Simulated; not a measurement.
Consider the following.

SiO₂:
Space group P6₂22 (No. 180); a = b = 5.0594 Å, c = 5.5408 Å, α = β = 90.00°, γ = 120.00°

```json
[
 {"atom": "Si", "site": "3c", "symmetry": "222", "x": "0.5000", "y": "0.0000", "z": "0.0000"},
 {"atom": "O", "site": "6j", "symmetry": "..2", "x": "0.4165", "y": "0.2082", "z": "0.1667"}
]
```

This is the r²SCAN-relaxed structure.

Problem. All from r²SCAN in a plane-wave PAW code, unless another level is named. Estimate the HSE06 gap on the r²SCAN cell.

Solution. 7.50 eV.

Problem. Next, the band gap?

Solution. 6.29 eV (indirect).

Problem. And the formation energy from the elements (no fitted shifts)?

Solution. -2.98 eV/atom.

Problem. Predict the weight of the valence-edge state by species (Voronoi cells).

Solution. O 98 %, Si 2 %.

Problem. What about the valence-band maximum?

Solution. on the Γ–A line, 85 % of the way from Γ.

Space group P6_222. This is a known high-temperature phase of the composition, computed here at zero pressure and temperature. The r²SCAN relaxation kept the symmetry of its start; whether a distortion lowers the energy is not shown. The references are the lowest solids computed at this level, not always the standard phases (solids in place of the gases).

Potentials: the later of the program's two PAW sets.
